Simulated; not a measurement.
Q: Bulk modulus by a P(V) fit from PBEsol minus that from r²SCAN (% of the latter), each on its own relaxed cell (plane waves, PAW; no spin–orbit coupling, no Hubbard U), over 18 phases of the class «nitrides»: what sign and size do you expect?

A: Mean -2 %, median -3 %, mean absolute 3 %; eight in ten lie between -5 and 0 %, and 17 % are above zero.

Some cases that may be named, with their rank among the 18 from the lowest: Si3N4, P6_3/m (Si on 6h, N on 2d, N on 6h) -5 % (rank 1); AlN, rock salt -5 % (rank 2); ZnSnN2, R-3m (Zn on 3a, Sn on 3b, N on 6c) -4 % (rank 9); CdSiN2, R-3m (Cd on 3a, Si on 3b, N on 6c) -3 % (rank 10); HfN, rock salt 1 % (rank 17); TaN, P-62m (Ta on 1a, Ta on 2d, N on 3f) 1 % (rank 18).

The phases are those computed here (of each formula those with measured values and the lowest at some level), not a balanced benchmark, and neither functional is the truth. Pairs that end in unlike spin orders or unlike minima (c/a over 6 % apart, 30 % for weakly bound crystals), magnets with 4f shells, solids of gases and phases set aside for tests are left out.

Typed or built starts, not in the databases checked: ZnSnN2, R-3m (Zn on 3a, Sn on 3b, N on 6c); CdSiN2, R-3m (Cd on 3a, Si on 3b, N on 6c). Not the usual ambient phase: AlN, rock salt. Unstable at this level: ZnSnN2, R-3m (Zn on 3a, Sn on 3b, N on 6c) with PBEsol. All cells were relaxed under the symmetry of their starts (and spin orders); stability against distortions was not tested throughout. Named crystals with no word on spin ran without spin polarisation. Scalar-relativistic: spin–orbit coupling is off unless named, which matters more the heavier the elements.

Potentials: the earlier of the program's two PAW sets. The files were generated under PBE; for other functionals the program regenerates the frozen cores, and for LDA and PBEsol the local potential too.

The program is a plane-wave DFT code.
